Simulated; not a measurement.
Y:
```
CELL_PARAMETERS angstrom
     -1.98638     1.98638     1.98638
      1.98638    -1.98638     1.98638
      1.98638     1.98638    -1.98638
ATOMIC_POSITIONS crystal
  Y  0.00000 0.00000 0.00000
```

Relaxed with PBEsol.

Problem. List the phonon frequencies at the special points (DFPT on a 5×5×5 q-mesh, Fourier-interpolated; plane-wave PAW PBEsol).

Solution. In cm⁻¹.

| q | frequencies |
|---|---|
| Γ | 0 0 0 |
| H | 137 137 137 |
| N | 76i 85 123 |
| P | 87 87 87 |

Space group Im-3m (bcc (W type)). The start of the workflow was typed in or built on a structure type; neither database checked (COD, Materials Project) lists it. It is not the phase usual at ambient conditions (space group No. 194). The PBEsol relaxation kept the symmetry of its start. At this level the phase is dynamically unstable (imaginary phonons). The run is not spin-polarised. As this level gives no gap, phonon frequencies hold no LO–TO term and depend on the k-mesh and smearing (Fermi–Dirac, 0.1 eV here).

Potentials: the earlier of the program's two PAW sets. The files were generated under PBE; for other functionals the program regenerates the frozen cores, and for LDA and PBEsol the local potential too.
